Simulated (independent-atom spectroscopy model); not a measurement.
## PbAu₂: ion backscattering

Material: PbAu₂, density 16.045 g/cm³ (from a cell in the Crystallography Open Database). Calculated for a thin film: kinematic factor at the mean atomic weight, Rutherford cross section in the laboratory frame with L'Ecuyer screening, area = atoms × cross section. Energy loss, isotope splitting and nuclear resonances are left out, resolution is ideal, and atoms about as light as the ion give no peak.

Conditions: 0.2 MeV ¹H ions, scattering angle 160°.

```
energy (keV)  assignment  relative intensity  kinematic factor  cross section (b/sr)
       196.1          Au               100.0            0.9804                   197
       196.3          Pb                53.6            0.9813                   211
```
